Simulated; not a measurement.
B13C2 (space group R-3m)

```
CELL_PARAMETERS angstrom
      2.81730     1.62657     4.01892
     -2.81730     1.62657     4.01892
      0.00000    -3.25314     4.01892
ATOMIC_POSITIONS crystal
  B  0.50000 0.50000 0.50000
  B  0.80343 0.31843 0.80343
  B  0.19657 0.68157 0.19657
  B  0.80343 0.80343 0.31843
  B  0.19657 0.19657 0.68157
  B  0.31843 0.80343 0.80343
  B  0.68157 0.19657 0.19657
  B  0.00797 0.32395 0.00797
  B  0.99203 0.67605 0.99203
  B  0.00797 0.00797 0.32395
  B  0.99203 0.99203 0.67605
  B  0.32395 0.00797 0.00797
  B  0.67605 0.99203 0.99203
  C  0.61969 0.61969 0.61969
  C  0.38031 0.38031 0.38031
```

The slice is a (-1 0 1 2) plane (indices of the conventional cell) through the point (0.803, 0.803, 0.318) (fractional), spanned by u = [100] and v = [0 1 -1] in vectors of this cell: u (5.17 Å) and v (5.63 Å, at 90° to u). It covers one period; positions are fractions (u, v).

Calculation: PBEsol (plane waves to 420 eV, PAW, scalar-relativistic). k mesh 8×8×8. These are valence fields of a PAW run, semicore shells included where kept as valence: close to a nucleus they are smooth pseudo fields. B13C2 was relaxed with its symmetry unable to fall. This structure of B13C2 comes from the Materials Project and wasn't matched to a measured cell, so whether it has been observed is unchecked.

Question: Predict the map of the electrostatic potential energy of an electron, from the cell's mean on the slice.

Answer: 
```
|xx :=--+#%#**#*: x|
|x  +***##*=::-=:  |
| :+%%%%%#=        |
|:#%@@@@%*: xx  xx |
|:#@@@@@%*. xx  xx |
|:*%@@@@%#: xx  xx |
|  =#%%%%#+.       |
|xx =+++*##+==++: x|
|xx .-::+#%%###*: x|
|xxx    -*%%@@%#.xx|
|xx     :+#%@@%*: x|
|   :    .-+#%*=:  |
|.:==:      =*-    |
|:=++=:  xx .-  x  |
|:=+*+-  xxx : xx  |
|:=++=:  xx :=     |
| .--.     .+*=    |
|x  .   .-=*%%#+:  |
|xx     :+#%@@%#: x|
|xxx .  -*%%%%%#.xx|
```
Scale: ten equal steps from 2.00 (start of ' ') to 10.96 (end of '@'), in the order ' .:-=+*#%@'. Values: electrostatic potential energy of an electron, from the cell's mean, in eV. The map has 18 points along u (one character each, u = 0 at the left) and 20 along v (v = 0 in the bottom row). Points within 0.6 Å of a nucleus are blanked (x), as the pseudised field means little there. Values under 2 eV are set to 2. The zero, the cell's mean, hangs on the PAW cores.
